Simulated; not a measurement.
Q: Each is relaxed and computed with DFT-r²SCAN with PAW potentials. Which is the only metal?
A) CaO, P4/nmm (Ca on 2c, O on 2a)
B) SiGe3, P-4m2 (Si on 1a, Ge on 2g, Ge on 1c)
C) LaSiRu, P4/nmm (La on 2c, Si on 2c, Ru on 2a)
D) SiO2, P4_2/nmc (Si on 2a, O on 4d)

A: C, LaSiRu, P4/nmm (La on 2c, Si on 2c, Ru on 2a). LaSiRu: metal; SiGe3: gap 0.56 eV (indirect); CaO: gap 4.06 eV (indirect); SiO2: gap 5.94 eV (indirect). Constructed cells (a structure type filled with these elements, in neither database checked): SiO2, P4_2/nmc (Si on 2a, O on 4d). Typed or built starts, not in the databases checked: SiGe3, P-4m2 (Si on 1a, Ge on 2g, Ge on 1c); CaO, P4/nmm (Ca on 2c, O on 2a). Not the usual ambient phase: CaO, P4/nmm (Ca on 2c, O on 2a); SiO2, P4_2/nmc (Si on 2a, O on 4d). Standing as an ambient phase not checked: LaSiRu, P4/nmm (La on 2c, Si on 2c, Ru on 2a). All cells were relaxed under the symmetry of their starts (and spin orders); stability against distortions was not tested throughout. Rows with no word on spin ran without spin polarisation. Scalar-relativistic: spin–orbit coupling is off unless named, which matters more the heavier the elements.

Potentials: the earlier of the program's two PAW sets. The files were generated under PBE; for other functionals the program regenerates the frozen cores, and for LDA and PBEsol the local potential too.
